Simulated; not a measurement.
TiPbO3:
```cif
data_O3PbTi
_chemical_formula_sum 'Ti1 Pb1 O3'
_space_group_name_H-M_alt 'P 1'
_space_group_IT_number 1
_cell_length_a 3.88456
_cell_length_b 3.88456
_cell_length_c 3.88456
_cell_angle_alpha 90.000
_cell_angle_beta 90.000
_cell_angle_gamma 90.000
loop_
_space_group_symop_operation_xyz
  'x, y, z'
loop_
_atom_site_label
_atom_site_type_symbol
_atom_site_fract_x
_atom_site_fract_y
_atom_site_fract_z
_atom_site_occupancy
Ti1 Ti 0.50000 0.50000 0.50000 1
Pb1 Pb 0.00000 0.00000 0.00000 1
O1 O 0.50000 0.00000 0.50000 1
O2 O 0.00000 0.50000 0.50000 1
O3 O 0.50000 0.50000 0.00000 1
```

Relaxed with LDA.

Problem. Decompose the optical modes at the zone centre into irreducible representations, and say which are infrared and Raman allowed.

Solution. Point group m-3m: Γ_opt = 3T1u + T2u. Infrared: T1u. Raman: none.

Problem. Assign frequencies (DFPT, LDA in a plane-wave PAW code; without the LO–TO term).

Solution. T1u 143i, T1u 120, T2u 226, T1u 505 cm⁻¹.

Space group Pm-3m (cubic perovskite). This is a known high-temperature phase of the composition, computed here at zero pressure and temperature. Symmetry was held in the LDA relaxation. At this level the phase is dynamically unstable (imaginary phonons). No spin polarisation was allowed. Scalar-relativistic: spin–orbit coupling is off unless named, which matters more the heavier the elements.

Potentials: the earlier of the program's two PAW sets. The files were generated under PBE; for other functionals the program regenerates the frozen cores, and for LDA and PBEsol the local potential too.
